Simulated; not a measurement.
Si3N4 (I-43d), relaxed with PBEsol (plane waves, PAW): a = b = c = 6.455 Å, α = β = γ = 90.00°.

```
Quantity                              Value
------------------------------------  -----
gap (eV)                               3.95
ΔH_f (eV/atom)                        -1.13
B₀ by P(V) fit (GPa)                    259
K_Hill (GPa)                            261
G_Hill (GPa)                            146
ε∞                                     4.75
ε0                                     9.59
highest Γ mode, no LO–TO term (cm⁻¹)    921
electron conductivity mass (mₑ)        0.59
Θ_D (K)                                1010
```

Problem. The same phase is relaxed and computed with r²SCAN in the same code. What are the cell and these values now?

Solution. a = 6.4424 Å, b = 6.4424 Å, c = 6.4424 Å, α = 90.00°, β = 90.00°, γ = 90.00°.

* **gap (eV)**: 4.74
* **ΔH_f (eV/atom)**: -1.17
* **B₀ by P(V) fit (GPa)**: 273
* **K_Hill (GPa)**: 275
* **G_Hill (GPa)**: 165
* **ε∞**: 4.38
* **ε0**: 8.88
* **highest Γ mode, no LO–TO term (cm⁻¹)**: 943
* **electron conductivity mass (mₑ)**: 0.59
* **Θ_D (K)**: 1070

A hypothetical polymorph, not one of the known α, β or γ (spinel) forms: Si3N4, I-43d (N on 16c, Si on 12b). All cells were relaxed under the symmetry of their starts (and spin orders); stability against distortions was not tested throughout.

Potentials: the earlier of the program's two PAW sets. The files were generated under PBE; for other functionals the program regenerates the frozen cores, and for LDA and PBEsol the local potential too.

The program is a plane-wave DFT code.

Formation energies count from the lowest solids of the elements computed at the same level, not from gases.
